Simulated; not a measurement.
An input:

Input:
```yaml
crystal:
  lattice:
    - [2.8940892801, 0.0, 0.0]
    - [0.0, 2.8940892801, 0.0]
    - [0.0, 0.0, 2.8905440494]
  atoms:
    - { symbol: Al, position: [0.5, 0.5, 0.5] }
    - { symbol: Ni, position: [0.0, 0.0, 0.0] }
kpoints:
  mp_grid: { grid: [14, 14, 14] }
basis: { xc_grid: 2 }
hamiltonian:
  xc: pbe
  pseudopotentials: { kind: paw }
scf:
  occupations: { method: gaussian, width: 0.1 }
relax:
  f_tol: 0.01
  max_steps: 60
  cell: { stress_tol: 0.015 }
output: { eigenvalues: true }
```

Question: How many symmetry operations and irreducible k-points will the run report?

Answer: 16 operations, 288 of 2744 k-points.

Question: With a cutoff of 420 eV, how many plane waves at Γ?

Answer: 461.

It took very roughly 24 core-seconds on shared server cores.

The input cell is slightly tetragonal, which sets the counts of operations and k-points. The PBE relaxation brought it to the cubic CsCl type (Pm-3m) within a small tolerance. The run is not spin-polarised.

Potentials: the later of the program's two PAW sets.

The program is a plane-wave DFT code.
